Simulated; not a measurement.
# How much energy warms a nanoscale cell?

The energy that a pulse needs to warm a small volume, and the thermal time constant, scale with heat capacity per volume.

sapphire serves as the reference. A cube of 20 nm edge is warmed by 50 K from 300 K, with the heat capacity held at its 300 K value. All rows have a gap.

**Data**

Where the numbers come from: C_V, highest phonon, zero-point energy, vibrational entropy: PBE, harmonic phonons over the whole zone; volume per atom: PBE, relaxed cell.

Model: share of the Dulong–Petit value = C_V/24.94; C per volume = C_V/(0.6022 V); energy = C per volume × edge³ × ΔT, with 1 nm³ = 10⁻²¹ cm³.

```csv
crystal,C_V at 300 K (J/(K·mol of atoms)),V (Å³/atom),highest phonon (cm⁻¹),zero-point energy (meV/atom),vibrational entropy at 300 K (J/(K·mol of atoms)),share of 3R (%),C per volume (J/(K·cm³)),energy (fJ)
MgF2 (rutile),20.6,11.38,590,57,20.0,83,3.006,1.2
"sapphire (α-Al2O3), reference",16.4,8.76,862,88,11.2,66,3.109,1.2
LiNbO3,19.3,10.90,858,66,18.6,77,2.940,1.2
LaAlO3 (R-3c),19.2,11.16,726,66,19.3,77,2.857,1.1
MgH2 (rutile),12.0,10.25,1463,134,10.8,48,1.944,0.78
4H-AlN,15.5,10.66,874,95,10.6,62,2.415,0.97
```

Started from generated or typed cells, with no claim that the phase is known: 4H-AlN. Spin–orbit coupling is left out unless named.

**Worked example**

For LiNbO3, step by step:

1. share of 3R: 100 × 19.3/24.94 = 77 %
2. heat capacity per volume: 19.3/(0.6022 × 10.90) = 2.940 J/(K·cm³)
3. energy: 2.940 × 20³ × 50 × 10⁻⁶ = 1.2 fJ

**Result**

In order of heat capacity per volume, lowest first: MgH2 (1.944 ± 0.10), 4H-AlN (2.415 ± 0.13), LaAlO3 (2.857 ± 0.15) ≈ LiNbO3 (2.940 ± 0.16) ≈ MgF2 (3.006 ± 0.16) ≈ sapphire (3.109 ± 0.17). The ± follows from allowances picked for this note (C_V 2 %, volume per atom 4 %, 3 % for the model), carried to first order and added in quadrature; ≈ joins neighbours closer than their two ± added in quadrature. 3 of the 5 others clearly beat the reference on this figure.

Share of 3R falls with zero-point energy in these rows (rank correlation −1.00 over 6 rows). The usual reason: stiff, high-frequency modes are frozen out at room temperature. The usual expectation is that heat capacity per volume falls with volume per atom (near the classical limit every atom holds 3k_B, so the number of atoms per volume decides). These rows show no such trend (rank correlation 0.09 over 6 rows).

**Caveats**

Constant-volume harmonic values; C_P is higher, by little in stiff crystals and by several percent in soft ones. Where several phases of a formula are at hand, those over 0.1 eV/atom above the lowest were not drawn (by r²SCAN where it compared them, else by the largest value; a layered or molecular lowest phase counts only with a dispersion term); other phases could lie lower still. Each row is the phase named, which need not be the stable one under ambient conditions. Rows were sampled with a lean to familiar crystals, related or not, whatever their agreement with measurement; tables with many equal figures were not kept. Limits of the draw: crystals with a gap; no unfamiliar magnets, and cubic perovskites only if shown or known to be stable. As a rule kept out of such tables: 4f compounds, open-shell compounds run without a Hubbard term, cells found unstable in the tests at hand, cells close to a higher symmetry, and runs set to a pressure or over 12 % in volume from the crystal's fullest run.
